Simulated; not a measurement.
## HfRu: stiffness from a series of strains

```yaml
crystal:
  lattice:
    - [3.22500, 0.00000, 0.00000]
    - [0.00000, 3.22500, 0.00000]
    - [0.00000, 0.00000, 3.22500]
  atoms:
    - { symbol: Hf, position: [0.00000, 0.00000, 0.00000] }
    - { symbol: Ru, position: [0.50000, 0.50000, 0.50000] }
```

Atom numbers follow the list: Hf1, Ru2.

The cell comes from COD entry 1523508, which wasn't checked; take it as a given geometry.

No spin–orbit coupling, which matters for the heavy atoms here.

Theory: DFT, PBEsol, all-electron LAPW, scalar-relativistic.

The runs use a Γ-centred 11×11×11 k mesh, Fermi–Dirac smearing of 0.08 eV, basis error target 0.5 meV/atom, no spin polarisation.

The strain is applied along the Cartesian axes of the cell as listed (the other components stay zero). Fractional coordinates are held (clamped ions).

σ is the change of stress from the unstrained cell, whose pressure is -3.03 GPa (positive in compression); in σ tension is positive, so slopes are stress–strain coefficients at that pressure. In a metal the k mesh adds noise.

Only quantities that a quadratic follows smoothly over the whole series are listed; rougher ones are left out.

```
    εzz  σzz (GPa)  σxx (GPa)
-0.0200      -7.93      -2.33
 0.0000       0.00       0.00
 0.0100       3.65       1.09
 0.0200       7.09       2.13
```

(1) Fit the series and read off the stiffness at zero strain.

(2) One run, at εzz = -0.0100, is withheld. Predict its row.

Answers

(1) Least-squares fits y = p0 + p1 x + p2 x² to the rows give σzz (GPa): p1 = 375, p2 = -1100; σxx (GPa): p1 = 112, p2 = -250. So C11 = 375 GPa and C12 = 112 GPa, which gives B = (C11 + 2 C12)/3 = 200 GPa.

(2) The fits give -3.86, -1.14; the run gave -3.86, -1.14.

Timing: 5 timed runs behind this (inputs of 2 atoms) took 25 to 85 s of wall time each (median 81 s), on one thread of Arm Neoverse V1 or Intel Xeon 6975P-C (Granite Rapids). Launch command: `dft run input.yaml --threads 1 --pin off --max-ram 3072MiB --backend cpu --events-out ev --progress --plain --runs-dir out`. The hosts were shared, and the program was a development build.
